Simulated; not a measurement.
### Question
Monolayer CrGe2N4 (MA2Z4 (prismatic core, outer Z over the empty site)-type, P-6m2 in the vacuum cell, 7 atoms) is relaxed with DFT-r²SCAN+D4 with PAW potentials. What in-plane lattice and thickness result?

### Answer
a = 2.985 Å; 7.16 Å between the outermost nuclei.

Electronic character: metallic. Work function: 5.46 eV. Magnetic order: ferromagnetic. Net moment: 0.29 μB per atom.

The layer was typed in or built on a layer type; whether it exists free-standing was not checked. The r²SCAN+D4 relaxation kept the symmetry of its start; whether a distortion lowers the energy is not shown. Spin order of the final state: ferromagnetic, the only order run, not a proven ground state. The cell computed holds one magnetic atom, so no antiferromagnetic order was within reach. Other orbital occupations within this spin state were not tried. No Hubbard U is applied. For itinerant 3d metals, meta-GGAs of the SCAN family and hybrids are commonly reported to give too large moments.

Potentials: the later of the program's two PAW sets.
